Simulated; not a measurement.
SiNi3:
```xyz
4
Lattice="3.4610 0.0000 0.0000 0.0000 3.4610 0.0000 0.0000 0.0000 3.4610" Properties=species:S:1:pos:R:3 pbc="T T T"
Si     0.0000     0.0000     0.0000
Ni     0.0000     1.7305     1.7305
Ni     1.7305     0.0000     1.7305
Ni     1.7305     1.7305     0.0000
```

Relaxed with PBEsol.

Question: Decompose the optical modes at the zone centre into irreducible representations, and say which are infrared and Raman allowed.

Answer: Point group m-3m: Γ_opt = 2T1u + T2u. Infrared: T1u. Raman: none.

Question: Assign frequencies (DFPT, PBEsol in a plane-wave PAW code).

Answer: T2u 207, T1u 240, T1u 337 cm⁻¹.

Space group Pm-3m (Cu3Au type). The cell was relaxed with PBEsol under the symmetry of its start; of distortions, only those at the zone centre were tested. The workflow began spin-polarised and lost its moments. As this level gives no gap, phonon frequencies hold no LO–TO term and depend on the k-mesh and smearing (Fermi–Dirac, 0.1 eV here).

Potentials: the later of the program's two PAW sets.
